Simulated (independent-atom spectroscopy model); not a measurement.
Simulated: specular X-ray reflectivity by Parratt recursion with Névot-Croce roughness and Henke factors; no beam divergence or background; θ is the grazing angle of incidence, not 2θ. Photon energy 8047.8 eV (λ = 1.5406 Å).

Question: A film of Hf lies on GaAs (density 5.32 g/cm³, roughness 0.17 nm). What thickness, density and surface roughness give this curve?

```tsv
θ (°)	log₁₀ R
0.07	-0.01
0.09	-0.01
0.11	-0.02
0.13	-0.02
0.15	-0.03
0.17	-0.03
0.19	-0.03
0.21	-0.04
0.23	-0.04
0.25	-0.05
0.27	-0.05
0.29	-0.06
0.31	-0.07
0.33	-0.08
0.35	-0.09
0.37	-0.11
0.39	-0.13
0.41	-0.18
0.43	-0.27
0.45	-0.48
0.47	-0.67
0.49	-0.88
0.51	-0.91
0.53	-1.21
0.55	-1.23
0.57	-1.20
0.59	-1.50
0.61	-1.62
0.63	-1.45
0.65	-1.56
0.67	-1.92
0.69	-1.87
0.71	-1.69
0.73	-1.81
0.75	-2.19
0.77	-2.17
0.79	-1.93
0.81	-1.98
0.83	-2.33
0.85	-2.50
```

Answer: The curve was made with thickness 42.9 nm, density 12.34 g/cm³ and roughness 0.24 nm. In a fit the fringe spacing fixes the thickness, the fringe contrast, and the critical angle where the film's is the higher one, the density, and the decay at high angle the roughness.
